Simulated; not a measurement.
A starting guess for CaF2, fluorite with one F misplaced:

```
CELL_PARAMETERS angstrom
      3.86292     2.23026     3.15406
     -3.86292     2.23026     3.15406
      0.00000    -4.46052     3.15406
ATOMIC_POSITIONS crystal
  Ca 0.00000 0.50000 0.00000
  Ca 0.50000 0.00000 0.00000
  Ca 0.00000 0.00000 0.50000
  Ca 0.50000 0.50000 0.50000
  F  0.00000 0.00000 0.00000
  F  0.25000 0.25000 0.75000
  F  0.75000 0.25000 0.75000
  F  0.75000 0.75000 0.75000
  F  0.25000 0.75000 0.75000
  F  0.75000 0.25000 0.25000
  F  0.75000 0.75000 0.25000
  F  0.25000 0.75000 0.25000
```

### Question
What pressure and largest force component does plane-wave PAW r²SCAN find here?

### Answer
0.3 GPa and 1.98 eV/Å.

### Question
Cell and atoms are relaxed under the start's symmetry. What changes?

### Answer
The volume shrinks by 1.2 % and the energy changes by -311 meV/atom; space group Fm-3m (from R3m). The F that started at the empty octahedral site moves into the vacant tetrahedral one, which restores fluorite to within the force tolerance. Structure at the end of this relaxation, on a 5×5×5 k-mesh:
```
CELL_PARAMETERS angstrom
      3.84708     2.22111     3.14120
     -3.84708     2.22111     3.14120
      0.00000    -4.44223     3.14120
ATOMIC_POSITIONS crystal
  Ca 0.97915 0.47918 0.97915
  Ca 0.47918 0.97915 0.97915
  Ca 0.97915 0.97915 0.47918
  Ca 0.47909 0.47909 0.47909
  F  0.22901 0.22901 0.22901
  F  0.22936 0.22936 0.72900
  F  0.72937 0.22899 0.72937
  F  0.72897 0.72897 0.72897
  F  0.22899 0.72937 0.72937
  F  0.72900 0.22936 0.22936
  F  0.72937 0.72937 0.22899
  F  0.22936 0.72900 0.22936
```

Symmetry was held in the r²SCAN relaxation.

Potentials: the earlier of the program's two PAW sets. The files were generated under PBE; for other functionals the program regenerates the frozen cores, and for LDA and PBEsol the local potential too.
